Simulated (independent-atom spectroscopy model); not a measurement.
Simulated ion backscattering from a thin film (Rutherford cross sections with L'Ecuyer screening, mean atomic weights, no energy loss or resonances); ideal resolution, and atoms about as light as the ion give no peak. Conditions: 2.3 MeV ⁴He ions, scattering angle 150°.

Q: Which composition gives this spectrum?

```
energy (keV)  relative intensity
        2028                84.8
        2128               100.0
```

In this model the signal per atom, relative to the largest, is 0.424 for the peak at 2028, 1.00 for the peak at 2128.

A. Sn₄Ir
B. SnIr
C. Sn₇Ir₅
D. Sn₂Ir

A: D. Assignments: 2028 Sn, 2128 Ir. Intensity over signal per atom gives Sn 84.8/0.424 ≈ 200, Ir 100.0/1.00 ≈ 100, in the ratio 2 : 1.
